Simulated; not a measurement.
TaN in space group P-6m2 (No. 187; Ta on 1b, N on 1e) at seven volumes, r²SCAN in a plane-wave PAW code, shape and atoms relaxed at each. One row is withheld.

```
V (Å³/atom)  P (GPa)
-----------  -------
9.801          41.46
10.124             ?
10.447         11.69
10.770          0.00
11.093         -9.97
11.416        -18.47
11.739        -25.72
```

### Question
Fit the shown pressures and predict the withheld one.

### Answer
P = (3/2)B₀(x^(7/2) − x^(5/2))[1 + (3/4)(B′ − 4)(x − 1)] with x = (V₀/V)^(2/3). Least squares on the six rows gives V₀ = 10.770 Å³/atom, B₀ = 359 GPa, B′ = 4.29. At V = 10.124, x = 1.0421 and P = 25.36 GPa. The run itself gave 25.39 GPa.

The first step of the workflow began from a Materials Project structure, measured or hypothetical; the Crystallography Open Database files this formula in space group No. 187, but the cells were not matched. It is the tungsten-carbide type, not the hexagonal CoSn-type ε phase usual at ambient conditions. Symmetry was held in the r²SCAN relaxation; of distortions, only those at the zone centre were tested. The run is not spin-polarised. Scalar-relativistic: spin–orbit coupling is off unless named, which matters more the heavier the elements.

Potentials: the earlier of the program's two PAW sets.
